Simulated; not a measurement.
LaWN3:
```xyz
10
Lattice="2.8515 1.6463 4.6487 -2.8515 1.6463 4.6487 0.0000 -3.2926 4.6487" Properties=species:S:1:pos:R:3 pbc="T T T"
La     0.0000     0.0000     7.4646
La     0.0000     0.0000     0.4915
W      0.0000     0.0000    10.9375
W      0.0000     0.0000     3.9645
N     -0.2950    -1.6521     3.0783
N      1.5783     0.5706     3.0783
N     -1.2833     1.0815     3.0783
N     -1.5681    -0.5648     5.4026
N      0.2950     1.6404     5.4026
N      1.2732    -1.0757     5.4026
```

Relaxed with PBE. Special points in fractions of this cell's reciprocal vectors: Γ (0.000, 0.000, 0.000); T (0.500, 0.500, 0.500); H2 (0.750, 0.250, 0.500); H0 (0.500, -0.250, 0.250); L (0.500, 0.000, 0.000); S0 (0.375, -0.375, 0.000); S2 (0.625, 0.000, 0.375); F (0.500, 0.000, 0.500).

Q: List the band energies nearest the valence-band maximum at these points for DFT-PBE with PAW potentials.

A: In eV from the valence-band maximum; about four levels below and three above (degenerate sets whole), none deeper than 8.9 eV; points with the same levels are listed once.

```
k                                 below                above
--  -----------------------------------  -------------------
Γ         -1.09 -1.09 -0.41 -0.41 -0.24       1.26 1.26 2.05
T   -1.20 -1.20 -1.20 -1.20 -0.84 -0.84  2.47 2.47 2.47 2.47
H2              -1.17 -1.17 -0.61 -0.61  2.03 2.03 2.75 2.75
L               -0.95 -0.95 -0.48 -0.48  1.67 1.67 2.51 2.51
S0              -1.37 -1.23 -0.69 -0.16       1.36 2.32 2.55
F                -1.40 -1.32 -0.68 0.00       1.60 2.57 2.76
```

Space group R3c. The workflow started from a Materials Project entry (that database holds measured and hypothetical structures alike); the Crystallography Open Database copy checked does not list it. Its standing as an ambient phase is unchecked. The cell was relaxed with PBE under the symmetry of its start; whether a distortion lowers the energy is not shown. No spin polarisation was allowed. Spin–orbit coupling is left out wherever it is not named.

Potentials: the later of the program's two PAW sets.
